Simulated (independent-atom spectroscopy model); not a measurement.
## Angle-resolved photoemission from 10 nm LiF on SrTiO₃

Model calculation of the angle-resolved photoelectron peak ratio of a uniform film on a substrate, with effective attenuation lengths from TPP-2M inelastic mean free paths (nominal band gaps) corrected for elastic scattering by the single-scattering albedo, Dirac-Hartree-Slater cross sections, magic-angle geometry in the dipole approximation. Angles are from the surface normal. Film LiF (2.52 g/cm³) on SrTiO₃ (5.12 g/cm³), photon energy 9251.7 eV, peaks F 1s (film) and Ti 1s (substrate).

Attenuation lengths: 23.1 nm for the film peak in the film, 12.7 nm for the substrate peak in the film and 5.83 nm in the substrate.

The ratio is R = R∞·[1 − exp(−d/(L_f cos θ))]/exp(−d/(L_s cos θ)), with L_f and L_s the first two lengths and R∞ = 0.4185 the ratio of the bulk signals, which holds the third.

| emission angle (°) | film/substrate ratio |
| --- | --- |
| 0 | 0.323 |
| 10 | 0.331 |
| 20 | 0.357 |
| 30 | 0.409 |
| 40 | 0.505 |
| 45 | 0.584 |
| 50 | 0.699 |
| 55 | 0.877 |
